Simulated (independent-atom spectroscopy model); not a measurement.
Nb₂Pd₃Se₈: ion backscattering

Material: Nb₂Pd₃Se₈, density 6.217 g/cm³ (from a DFT-relaxed cell). Calculated for a thin film: kinematic factor at the mean atomic weight, Rutherford cross section in the laboratory frame with L'Ecuyer screening, area = atoms × cross section. Energy loss, isotope splitting and nuclear resonances are left out, resolution is ideal, and atoms about as light as the ion give no peak.

Input settings:

```yaml
task: "rbs"
elements: ["Nb", "Pd", "Se"]
counts: [2, 3, 8]
density: 6.217   # g/cm^3
ion: "Li"
ion_energy: 2.0   # MeV
scattering_angle: 150   # deg
```

Conditions: 2 MeV ⁷Li ions, scattering angle 150°.

| energy (keV) | assignment | relative intensity | kinematic factor | cross section (b/sr) |
| --- | --- | --- | --- | --- |
| 1434 | Se | 100.0 | 0.7171 | 3.79 |
| 1508 | Nb | 36.4 | 0.7540 | 5.51 |
| 1563 | Pd | 68.8 | 0.7816 | 6.94 |
